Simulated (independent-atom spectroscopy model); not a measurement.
X-ray reflectivity of HfN / Hf / Al / GaAs

Model calculation of the specular X-ray reflectivity by Parratt recursion with Névot-Croce roughness and Henke factors; no beam divergence or background; θ is the grazing angle of incidence, not 2θ. Photon energy 8047.8 eV; layers from the top.

```
layer  density (g/cm³)  thickness (nm)  roughness of its top (nm)
  HfN            11.95            1.67                        0.3
   Hf            12.59            6.42                       0.56
   Al             2.62            6.27                       0.75
 GaAs             5.32       substrate                        0.6
```

(θ (°), log₁₀ R): (0.100, -0.02), (0.150, -0.02), (0.200, -0.04), (0.250, -0.05), (0.300, -0.09), (0.350, -0.17), (0.400, -0.22), (0.450, -0.34), (0.500, -0.54), (0.550, -0.89), (0.600, -1.39), (0.650, -1.99), (0.700, -2.31), (0.750, -2.31), (0.800, -2.23), (0.850, -2.14), (0.900, -2.10), (0.950, -2.13), (1.000, -2.28), (1.050, -2.56), (1.100, -3.01), (1.150, -3.52), (1.200, -3.40), (1.250, -3.16), (1.300, -3.09), (1.350, -3.12), (1.400, -3.21), (1.450, -3.29), (1.500, -3.35), (1.550, -3.44), (1.600, -3.60), (1.650, -3.84), (1.700, -4.04), (1.750, -4.04), (1.800, -3.92), (1.850, -3.86), (1.900, -3.88), (1.950, -3.97), (2.000, -4.10), (2.050, -4.20), (2.100, -4.26), (2.150, -4.31), (2.200, -4.38), (2.250, -4.48), (2.300, -4.55), (2.350, -4.58), (2.400, -4.58), (2.450, -4.59), (2.500, -4.64), (2.550, -4.73), (2.600, -4.82), (2.650, -4.90), (2.700, -4.94), (2.750, -4.98), (2.800, -5.02), (2.850, -5.08), (2.900, -5.15), (2.950, -5.20), (3.000, -5.24), (3.050, -5.28)

The reflectivity stays below one half from 0.45° on. Away from its ends the grid shows 3 minima deeper than 0.02 in log₁₀ R, and log₁₀ R is -5.3 at 3.05°.
